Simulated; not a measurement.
CaHBr and its competing phases

Level of theory: DFT PBE, scalar-relativistic, plane waves, PAW. Settings: cutoff 420 eV, Γ-centred meshes spaced at most about 0.3 Å⁻¹ (2π included), Gaussian smearing. No spin polarisation.

Formation energies are uncorrected and refer to the elements' standard structures at the same level (H₂ as a molecule). The references include crystalline Br.

All energies are static (0 K, no zero-point motion). No dispersion correction is applied, so the spacing and binding between layers, chains or molecules are poorly described (P-3m1, P4/nmm), and this can change margins and order among such cells. The reference form of Br is held partly by dispersion forces, which this level lacks. With hydrogen, zero-point motion can shift formation energies by some tens of meV/atom.

The competitors are the elements and 6 reference phases of this chemical system (from databases or known types: Ca2H3Br, CaBr, CaBr2, CaH2, CaHBr, HBr), relaxed at the same level; other known phases may be missing.

The candidate was reached from: PrSiI type (P-3m1).

Space group P-3m1 (No. 164). a = 3.934 Å, b = 3.934 Å, c = 12.561 Å, α = 90.00°, β = 90.00°, γ = 120.00°
```
atom  site  symmetry       x       y       z
  Ca    2c       3m. 0.0000  0.0000  0.1994
   H    2d       3m. 0.3333  0.6667  0.1323
  Br    2d       3m. 0.3333  0.6667  0.6636
```

**Question.** Is it stable, and against what?

**Answer.** Not the lowest form: another structure of the same formula lies lower. Its formation energy is -1.153 eV/atom. The lowest competing phase at this composition is this:

```tsv
phase	space group	source	share of atoms	ΔE_f (eV/atom)
CaHBr	P4/nmm (No. 129)	COD	1.0000	-1.344
```

The candidate lies 191 meV/atom above this phase. The candidate matches no cell in the subsets of the Crystallography Open Database and the Materials Project at hand. It is metastable at best. Whether it is a true minimum wasn't tested by phonons.
